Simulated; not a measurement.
Formation energies at 0 K from plane-wave PAW PBEsol, against the elements in the same set-up, with no fitted corrections:

| phase | ΔH_f (eV/atom) |
|---|---|
| AgPt, R-3m (Ag on 3a, Pt on 3b) | -0.055 |
| AgPt3, Cu3Au type | 0.029 |
| Ag3Pt, Cu3Au type | 0.010 |

Problem. How far above the lowest mixture of the other phases and the elements does Ag3Pt, Cu3Au type lie, and what is that mixture?

Solution. The lowest competing mixture is 0.50 AgPt + 0.50 Ag (fractions of atoms) at -0.028 eV/atom, so it lies 38 meV/atom above it and would decompose. The full set behind this holds at least three quarters of the ordered compounds of these elements in the selection from the Crystallography Open Database that was checked; others could change the result.

Standing as an ambient phase not checked: Ag3Pt, Cu3Au type; AgPt, R-3m (Ag on 3a, Pt on 3b); AgPt3, Cu3Au type. Perhaps ordered models of mixed-site phases: AgPt, R-3m (Ag on 3a, Pt on 3b). All cells were relaxed under the symmetry of their starts (and spin orders); stability against distortions was not tested throughout. Rows with no word on spin ran without spin polarisation. Spin–orbit coupling is left out wherever it is not named.

Potentials: the later of the program's two PAW sets.

Formation energies count from the lowest solids of the elements computed at the same level, not from gases.
